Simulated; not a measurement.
Ba₂ZnN₂ (space group I4/mmm)

Space group I4/mmm (No. 139); a = b = 4.174 Å, c = 12.908 Å, α = β = γ = 90.00°

```json
[
 {"atom": "Ba", "site": "4e", "symmetry": "4mm", "x": "0.0000", "y": "0.0000", "z": "0.3444"},
 {"atom": "Zn", "site": "2a", "symmetry": "4/mmm", "x": "0.0000", "y": "0.0000", "z": "0.0000"},
 {"atom": "N", "site": "4e", "symmetry": "4mm", "x": "0.0000", "y": "0.0000", "z": "0.1409"}
]
```
(The calculation used a cell of 5 atoms; values per cell refer to that cell.)

Two coordinates are scanned: the volume, and the ratio of the stretch along z (the conventional c axis) to the stretch across it. Atoms keep their fractional coordinates.

These are r2SCAN (plane waves to 500 eV, PAW, scalar-relativistic) values and carry that method's errors. k mesh 11×11×11 (Γ-centred), Fermi-Dirac smearing 0.05 eV. The energy includes the smearing's −TS. As the atoms are clamped, bonds stretch with the cell, which overstates energies and stresses. Ba2ZnN2 was relaxed with its symmetry unable to fall. The zero of ΔE is the relaxed starting cell.

Q: Predict the ΔE (kJ/mol of atoms) at all points of the grid V/V₀ = 0.920, 0.960, 1.000, 1.040, 1.080 by (c/a)/(c/a)₀ = 0.920, 0.960, 1.000, 1.040, 1.080.

A: ΔE (kJ/mol of atoms), with V/V₀ across and (c/a)/(c/a)₀ down:

```
(c/a)/(c/a)₀ \ V/V₀  0.920  0.960  1.000  1.040  1.080
-------------------  -----  -----  -----  -----  -----
0.920                13.88   8.70   5.67   4.40   4.56
0.960                 6.68   2.99   1.27   1.17   2.36
1.000                 3.45   0.80   0.00   0.69   2.59
1.040                 3.21   1.26   1.05   2.26   4.61
1.080                 5.27   3.72   3.85   5.34   7.93
```

(Under strain, the slope of the energy per volume gives the stress and its curvature an elastic modulus.)
